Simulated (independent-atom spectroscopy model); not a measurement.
# X-ray reflectivity of La₂O₃ / SiC

Model calculation of the specular X-ray reflectivity by Parratt recursion with Névot-Croce roughness and Henke factors; no beam divergence or background; θ is the grazing angle of incidence, not 2θ. Photon energy 10000 eV; layers from the top.

```csv
layer,density (g/cm³),thickness (nm),roughness of its top (nm)
La₂O₃,6.29,4.11,0.21
SiC,3.21,substrate,0.1
```

(θ (°), log₁₀ R): (0.100, -0.03), (0.150, -0.06), (0.200, -0.11), (0.250, -0.73), (0.300, -1.02), (0.350, -1.25), (0.400, -1.46), (0.450, -1.65), (0.500, -1.84), (0.550, -2.04), (0.600, -2.25), (0.650, -2.47), (0.700, -2.70), (0.750, -2.96), (0.800, -3.24), (0.850, -3.52), (0.900, -3.75), (0.950, -3.85), (1.000, -3.83), (1.050, -3.76), (1.100, -3.69), (1.150, -3.66), (1.200, -3.65), (1.250, -3.67), (1.300, -3.71), (1.350, -3.77), (1.400, -3.86), (1.450, -3.97), (1.500, -4.11), (1.550, -4.28), (1.600, -4.48), (1.650, -4.71), (1.700, -4.96), (1.750, -5.16), (1.800, -5.20), (1.850, -5.09), (1.900, -4.96), (1.950, -4.85), (2.000, -4.77), (2.050, -4.73), (2.100, -4.72), (2.150, -4.73), (2.200, -4.77), (2.250, -4.83), (2.300, -4.92), (2.350, -5.04), (2.400, -5.20), (2.450, -5.39), (2.500, -5.63), (2.550, -5.93), (2.600, -6.23), (2.650, -6.29), (2.700, -6.10), (2.750, -5.89), (2.800, -5.72), (2.850, -5.61), (2.900, -5.54), (2.950, -5.51), (3.000, -5.50), (3.050, -5.53)

The reflectivity stays below one half from 0.25° on. Away from its ends the grid shows 3 minima deeper than 0.02 in log₁₀ R, and log₁₀ R is -5.5 at 3.05°.
